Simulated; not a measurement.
## Guessed and relaxed cells of BeHg

The guess for BeHg was made by a generator: close-packed layers stacked AB (P-6m2, No. 187) (elements of the layers in order: Be Hg). Its size is a rough estimate.

start:

Space group P-6m2 (No. 187). a = 3.171 Å, b = 3.171 Å, c = 4.203 Å, α = 90.00°, β = 90.00°, γ = 120.00°
```
atom  site  symmetry       x       y       z
  Be    1a      -6m2  0.0000  0.0000  0.0000
  Hg    1d      -6m2  0.3333  0.6667  0.5000
```

Method: DFT PBE, scalar-relativistic, plane waves, PAW. Cutoff 420 eV, Gaussian smearing, Γ-centred meshes. Cell and atoms relax first on a coarse mesh and then on a finer one. In between, the cell is made exact in the group found at 0.06 Å. In metals the finer mesh still leaves noise of several meV/atom or more. The steps can't lower the symmetry of their start. No spin polarisation.

end:

Space group P-6m2 (No. 187). a = 3.687 Å, b = 3.687 Å, c = 2.864 Å, α = 90.00°, β = 90.00°, γ = 120.00°
```
atom  site  symmetry       x       y       z
  Be    1a      -6m2  0.0000  0.0000  0.0000
  Hg    1d      -6m2  0.3333  0.6667  0.5000
```

The symmetry stays P-6m2 (No. 187). The end has the tungsten carbide type. The volume per atom shrinks by 7.9 %, from 18.3 to 16.9 Å³. The shortest distance goes from 2.79 Å (Be–Hg) to 2.57 Å (Be–Hg). The ratio c/a of the conventional cell changes by a factor of 0.59. The energy falls by about 0.12 eV/atom (the start's value is from the coarse mesh).

| Item | Value |
| --- | --- |
| Volume per atom | 16.86 Å³ |
| Density | 10.32 g/cm³ |
| Energy over the elements | +0.50 eV/atom |
| Gap on the 18×18×20 mesh of the 2-atom cell | 0 eV (a metal) |

Energies over the elements count from the elements' standard structures at the same level, with no fitted energy shifts. The references include crystalline Hg. A positive value: parting into the elements would lower its energy.

The last run used Gaussian smearing of 0.10 eV. Spin–orbit coupling, which can matter for Hg, is left out. A structure relaxed within its symmetry needn't be a true minimum. In all, the 5 runs took 5.7 min on 1 thread of Arm Neoverse V2, with other jobs on the host.
